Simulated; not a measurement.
# How far is this BC₅ from the hull?

All numbers below come from DFT PBE, scalar-relativistic, plane waves, PAW. Settings: cutoff 420 eV, Γ-centred meshes spaced at most about 0.3 Å⁻¹, and about 0.25 Å⁻¹ or finer for metals (2π included), Gaussian smearing. No spin polarisation.

The zero of energy is the elements' standard structures at the same level; no fitted shifts are applied.

All energies are static (0 K, no zero-point motion). No dispersion correction is applied, so the spacing and binding between layers, chains or molecules are poorly described (BC5 Cmmm). In BC5 Cmmm an odd number of electrons in the primitive cell allows no gap without spin; a larger cell or a magnetic state could open one. The reference form of C is held partly by dispersion forces, which this level lacks.

The competitors are the elements and 3 reference phases of this chemical system (from databases or known types: B13C2, B4C, B6C), relaxed at the same level; other known phases may be missing.

The candidate was reached from: random cell.

```yaml
crystal:
  lattice:
    - [1.98549, -2.18614, 0.00000]
    - [1.98549, 2.18614, 0.00000]
    - [0.00000, 0.00000, 8.35720]
  atoms:
    - { symbol: B, position: [0.50000, 0.50000, 0.00000] }
    - { symbol: C, position: [0.15121, 0.84879, 0.00000] }
    - { symbol: C, position: [0.84879, 0.15121, 0.00000] }
    - { symbol: C, position: [0.66668, 0.66668, 0.50000] }
    - { symbol: C, position: [0.33332, 0.33332, 0.50000] }
    - { symbol: C, position: [0.00000, 0.00000, 0.50000] }
```

Problem. Where does it stand against these competitors?

Solution. Not stable. Its formation energy is 1.604 eV/atom. The lowest competing mixture at this composition is this:

```csv
phase,space group,source,share of atoms,ΔE_f (eV/atom)
C,-,element,0.7917,-0.0002
B4C,Cm (No. 8),Materials Project,0.2083,-0.100
```

The lowest database cell of C (-0.0002) lies slightly below the reference, hence the non-zero entry.

The mixture lies at -0.021 eV/atom, and the candidate lies 1.62 eV/atom above it (1.63 eV/atom from unrounded values). The candidate matches no cell in the subsets of the Crystallography Open Database and the Materials Project at hand. The margin is far too high for a likely synthesis. It holds C–C chains (shortest 1.32 Å).
